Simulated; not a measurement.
AlN:
```cif
data_Al2N2
_chemical_formula_sum 'Al2 N2'
_space_group_name_H-M_alt 'P63mc'
_space_group_IT_number 186
_space_group_name_Hall 'P 6c -2c'
_cell_length_a 3.10655
_cell_length_b 3.10655
_cell_length_c 4.97815
_cell_angle_alpha 90.000
_cell_angle_beta 90.000
_cell_angle_gamma 120.000
loop_
_atom_site_label
_atom_site_type_symbol
_atom_site_symmetry_multiplicity
_atom_site_Wyckoff_symbol
_atom_site_fract_x
_atom_site_fract_y
_atom_site_fract_z
_atom_site_occupancy
Al1 Al 2 b 0.66667 0.33333 0.49920 1
N1 N 2 b 0.33333 0.66667 0.38080 1
```

Relaxed at zero pressure with DFT-r²SCAN with PAW potentials.

Q: The volume is lowered by 6 % and shape and atoms relax at that volume. What pressure results, and how do the axes share the change?

A: 14.6 GPa; a -1.9 %, b -1.9 %, c -2.4 %; the energy rises by 27 meV/atom.

Q: The gap sampled on the k-mesh is 4.87 eV before. And after?

A: 5.42 eV.

Q: Give the new structure.

A: 
Space group P6₃mc (No. 186); a = b = 3.0480 Å, c = 4.8611 Å, α = β = 90.00°, γ = 120.00°

```
atom  site  symmetry       x       y       z
----  ----  --------  ------  ------  ------
Al      2b       3m.  0.6667  0.3333  0.4985
N       2b       3m.  0.3333  0.6667  0.3815
```

The phase is kept; no other phase was compared at this pressure.

Space group P6_3mc (wurtzite). Symmetry was held in the r²SCAN relaxation; phonons on a q-mesh, run for the zero-pressure cell only, show no instability.

Potentials: the earlier of the program's two PAW sets. The files were generated under PBE; for other functionals the program regenerates the frozen cores, and for LDA and PBEsol the local potential too.
